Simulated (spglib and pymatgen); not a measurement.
```cif
data_Li8Se4
_chemical_formula_sum 'Li8 Se4'
_space_group_name_H-M_alt 'Fm-3m'
_space_group_IT_number 225
_space_group_name_Hall '-F 4 2 3'
_cell_length_a 5.95209
_cell_length_b 5.95209
_cell_length_c 5.95209
_cell_angle_alpha 90.000
_cell_angle_beta 90.000
_cell_angle_gamma 90.000
loop_
_atom_site_label
_atom_site_type_symbol
_atom_site_symmetry_multiplicity
_atom_site_Wyckoff_symbol
_atom_site_fract_x
_atom_site_fract_y
_atom_site_fract_z
_atom_site_occupancy
Li1 Li 8 c 0.25000 0.25000 0.25000 1
Se1 Se 4 a 0.00000 0.00000 0.00000 1
```

### Question
How many optical modes are there at Γ, of which symmetry, and which show in IR and Raman spectra?

### Answer
Point group m-3m, 3 atoms in the primitive cell, 9 modes. Γ = T2g + 2T1u. Acoustic: T1u. IR active: T1u. Raman active: T2g. Silent: none. (Labels as in phonopy's character tables, standard setting.)

Coordinates from mp-2286 of the Materials Project (computed, not measured). (spglib and pymatgen; tolerance 0.01 Å.)
